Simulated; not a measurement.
SrTe:
```yaml
crystal:
  lattice:
    - [0.00000, 3.34814, 3.34814]
    - [3.34814, 0.00000, 3.34814]
    - [3.34814, 3.34814, 0.00000]
  atoms:
    - { symbol: Sr, position: [0.00000, 0.00000, 0.00000] }
    - { symbol: Te, position: [0.50000, 0.50000, 0.50000] }
```

Relaxed with HSE06. Special points in fractions of this cell's reciprocal vectors: Γ (0.000, 0.000, 0.000); X (0.500, 0.000, 0.500); U (0.625, 0.250, 0.625); K (0.375, 0.375, 0.750); L (0.500, 0.500, 0.500); W (0.500, 0.250, 0.750).

Problem. List the band energies nearest the valence-band maximum at these points for DFT-HSE06 with PAW potentials.

Solution. In eV from the valence-band maximum; about four levels below and three above (degenerate sets whole), none deeper than 8.9 eV; points with the same levels are listed once.

| k | below | above |
|---|---|---|
| Γ | 0.00 0.00 0.00 | 3.62 4.19 4.19 4.19 |
| X | -2.15 -0.81 -0.81 | 2.48 4.70 5.87 |
| U | -1.92 -1.84 -1.01 | 3.62 5.81 6.58 |
| L | -3.01 -1.12 -1.12 | 4.59 6.23 6.48 6.48 |
| W | -1.69 -1.69 -1.58 | 4.83 4.83 5.37 |

Space group Fm-3m (rock salt). The HSE06 relaxation kept the symmetry of its start. The hybrid was solved on a coarse mesh, the path and, where they were found, the r²SCAN edge points; its band edges are the extreme levels among these. Scalar-relativistic: spin–orbit coupling is off unless named, which matters more the heavier the elements.

Potentials: the later of the program's two PAW sets.
